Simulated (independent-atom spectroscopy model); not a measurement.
## EuIr₂: calculated X-ray and electron spectroscopy data

Density 16.016 g/cm³ (from a DFT-relaxed cell); formula mass 536 g/mol; mass fractions Eu 28.3 %, Ir 71.7 %.

**Electron mean free paths.** Computed with TPP-2M (inelastic) and free-atom Dirac partial waves (elastic, transport); the effective attenuation length for overlayers is L = λ(1 − 0.738 ω) with albedo ω = λ/(λ + λ_tr). The TPP-2M gap parameter is set to 0, which shortens the paths if the solid is an insulator. Both formulas are extrapolated above 2 keV.

TPP-2M valence count per formula unit: 26; free-electron plasmon energy 25.4 eV.

```csv
energy (eV),inelastic λ (nm),elastic (nm),transport (nm),albedo,attenuation length (nm)
100,0.441,0.175,1.12,0.283,0.349
1400,1.84,0.737,3.74,0.330,1.40
2000,2.42,0.881,5.47,0.307,1.87
2930,3.27,1.07,8.64,0.274,2.61
3000,3.33,1.09,8.89,0.273,2.66
3380,3.66,1.16,10.4,0.261,2.96
8000,7.40,1.86,33.3,0.182,6.41
10000,8.92,2.11,45.5,0.164,7.84
```

**Photoelectron survey.** Peak areas are calculated for a homogeneous solid (computed cross sections, dipole angular factors, TPP-2M paths, tabulated binding energies of the elements, no chemical shifts). The TPP-2M gap parameter is set to 0, which shortens the paths if the solid is an insulator. At this photon energy non-dipole terms are ignored and TPP-2M is extrapolated. Listed are full shells bound by more than 14 eV, with kinetic energy above 150 eV and area above 1 % of the strongest (a doublet is listed only if both partners pass the cuts on binding and kinetic energy, and then whole if its stronger partner passes 1 %); Auger lines and the 2s levels of N, O and F are left out, and shallow levels are bands in real solids.

Conditions: photon energy 5414.7 eV, 45° between source and analyser.

```tsv
binding energy (eV)	assignment	relative intensity
22.0	Eu 5p	1.4
48.0	Ir 5p3/2	4.2
60.8	Ir 4f7/2	4.1
63.0	Ir 5p1/2	2.4
63.8	Ir 4f5/2	3.3
95.2	Ir 5s	2.2
127.7	Eu 4d5/2	4.4
133.0	Eu 4d3/2	3.1
257.0	Eu 4p3/2	6.6
284.0	Eu 4p1/2	3.7
296.3	Ir 4d5/2	24.9
311.9	Ir 4d3/2	18.2
360.0	Eu 4s	3.3
495.8	Ir 4p3/2	24.5
577.8	Ir 4p1/2	13.1
691.1	Ir 4s	10.2
1127.5	Eu 3d5/2	20.6
1158.6	Eu 3d3/2	14.8
1481.0	Eu 3p3/2	24.9
1614.0	Eu 3p1/2	13.4
1800.0	Eu 3s	9.9
2040.0	Ir 3d5/2	100.0
2116.0	Ir 3d3/2	72.0
2551.0	Ir 3p3/2	69.3
2909.0	Ir 3p1/2	31.9
3174.0	Ir 3s	19.4
```

**X-ray optical constants.** With n = 1 − δ + iβ, δ and β are computed by summing Henke factors over the formula unit; they are rough near edges. The attenuation length counts photoabsorption alone, and no critical angle is given where β exceeds 0.3 δ.

| hν (eV) | δ | β | attenuation length (μm) | critical angle (°) |
| --- | --- | --- | --- | --- |
| 165 | 2.033e-02 | 1.911e-02 | 0.0313 | – |
| 179 | 1.773e-02 | 1.643e-02 | 0.0335 | – |
| 676.8 | 3.043e-03 | 1.745e-03 | 0.0835 | – |
| 803 | 2.297e-03 | 1.147e-03 | 0.107 | – |
| 2984.3 | 2.601e-04 | 9.916e-05 | 0.333 | – |
| 5414.7 | 8.640e-05 | 1.306e-05 | 1.40 | 0.753 |
| 6080 | 6.808e-05 | 8.662e-06 | 1.87 | 0.669 |
| 9251.7 | 2.946e-05 | 3.142e-06 | 3.39 | 0.440 |

The total electron density is 3.90 per Å³.
